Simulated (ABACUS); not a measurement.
Band structure of a (001) slab of InSb (cut from a parent of space group no. 216; 4 atoms in the cell).

```
CELL_PARAMETERS angstrom
      4.69039     0.00000     0.00000
     -4.69039     4.69039     0.00000
      0.00000     0.00000    14.97490
ATOMIC_POSITIONS crystal
  In 0.00000 0.00000 0.66611
  In 0.00000 0.50000 0.44463
  Sb 0.50000 0.50000 0.55537
  Sb 0.50000 0.00000 0.33389
```

Level of theory: LDA (PW92), numerical atomic orbitals SZP (confined pseudo-atomic orbitals with Gaussian additions; energy shift 0.01 Ry), PseudoDojo 0.4 standard norm-conserving LDA (tails mended) pseudopotentials in ABACUS.

Settings: basis = SZP numerical atomic orbitals, energy shift 0.01 Ry; KPT = Gamma 7 7 1 0 0 0; basis_type = lcao; dft_functional = PWLDA; ecutwfc = 100 Ry; smearing_method = fd; smearing_sigma = 0.00734986 Ry; potentials = PseudoDojo 0.4 standard norm-conserving LDA (tails mended); symmetry = 1; ks_solver = genelpa; scf_nmax = 100; scf_thr = 1.0e-07; mixing_type = broyden.

Spin-orbit coupling is left out, which matters for bands and gaps with elements this heavy. The atom-centred basis is finite, which shifts total energies and forces against plane waves. No dipole correction was used; where the two faces of such a cut differ, images can couple through a dipole. A single-zeta basis is rough, for pressures and forces above all. The bare cut can leave dangling bonds, and the run has no spin polarisation, so a lower magnetic or reconstructed surface may exist. No clean gap shows at this smearing width and mesh (spacing up to 0.27 Å⁻¹); the mesh is coarse for partly filled bands, so the values carry mesh errors. Semi-local functionals can close small gaps.

Points are given in units of this cell's reciprocal vectors. Levels in eV from the Fermi level, bands 25 to 30:
| point | 25 | 26 | 27 | 28 | 29 | 30 |
|---|---|---|---|---|---|---|
| M (0.5 0 0) | -2.25 | -2.15 | -0.90 | -0.83 | -0.09 | 0.54 |
| Γ (0 0 0) | -1.53 | -1.46 | -0.39 | 0.50 | 0.52 | 1.84 |
| X (0 0.5 0) | -1.67 | -1.45 | -0.97 | -0.05 | 0.80 | 1.36 |

2 bands cross the Fermi level along this path, so the cell has no gap at this level.

The Fermi level comes from the SCF mesh, which can miss band crossings, so its place against them is uncertain.

Higher empty bands are left out: an atom-centred basis made for the valence describes them poorly.

The atomic orbitals were generated for these runs; they are not ABACUS's published sets and were checked against plane waves on a few crystals only.

“Tails mended”: in these copies of the files the far tail of each local potential was reset to the Coulomb form.
